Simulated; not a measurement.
SnH:
```yaml
crystal:
  lattice:
    - [4.71749, 0.00000, 0.00000]
    - [-2.35875, 4.08547, 0.00000]
    - [0.00000, 0.00000, 35.00000]
  atoms:
    - { symbol: Sn, position: [0.33333, 0.66667, 0.48827] }
    - { symbol: Sn, position: [0.66667, 0.33333, 0.51173] }
    - { symbol: H, position: [0.33333, 0.66667, 0.43863] }
    - { symbol: H, position: [0.66667, 0.33333, 0.56137] }
```
The layer is periodic in x and y and isolated along z.

Relaxed with PBE. Special points in fractions of this cell's reciprocal vectors: Γ (0.000, 0.000, 0.000); M (0.500, 0.000, 0.000); K (0.333, 0.333, 0.000).

### Question
List the band energies nearest the valence-band maximum at these points for PBE (plane waves, PAW).

### Answer
In eV from the valence-band maximum; about four levels below and three above (degenerate sets whole), none deeper than 8.9 eV; points with the same levels are listed once.

```tsv
k	below	above
Γ	-5.27 -2.13 0.00 0.00	0.43 3.43 3.43
M	-6.55 -2.92 -2.39 -1.18	1.60 3.54 4.12
K	-7.15 -7.15 -2.56 -2.56 -2.39	3.89 3.89 4.05
```

Space group P-3m1 (capped honeycomb (chair)-type). The layer was typed in or built on a layer type; whether it exists free-standing was not checked. Symmetry was held in the PBE relaxation; whether a distortion lowers the energy is not shown. Spin–orbit coupling is left out wherever it is not named.

Potentials: the later of the program's two PAW sets.
